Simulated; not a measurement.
A generated cell, not matched to a known phase here, of NaLi: P4/nmm, origin choice 1 (No. 129), tP4; a = 3.6342 Å, b = 3.6342 Å, c = 8.5148 Å, α = 90.00°, β = 90.00°, γ = 90.00°; Na 2c (0.000, 0.500, 0.341); Li 2c (0.500, 0.000, 0.090). These are PBEsol (plane waves to 420 eV, PAW, scalar-relativistic) values and carry that method's errors. Element references, the lowest calculated here: Li (Fm-3m, not the ambient form), Na (P6₃/mmc, not the ambient form).

Total energies (eV/atom, σ → 0; comparable only within this code, potentials and settings):

| phase | E (eV/atom) |
|---|---|
| NaLi (P4/nmm) | -839.410 |
| Li (Fm-3m) | -203.001 |
| Na (P6₃/mmc) | -1475.870 |

Problem. What is the formation energy of this P4/nmm form of NaLi from the elements?

Solution. E_f = -839.410 − [1 × (-1475.870) + 1 × (-203.001)] / 2 = 0.03 eV/atom.

Values are rounded to 0.01 eV/atom. Not shown to be the ambient phase of their composition (a lower form may be missing, and a cell relaxed within its start's symmetry can be a saddle point): NaLi (P4/nmm). The compounds carry no spin polarisation.
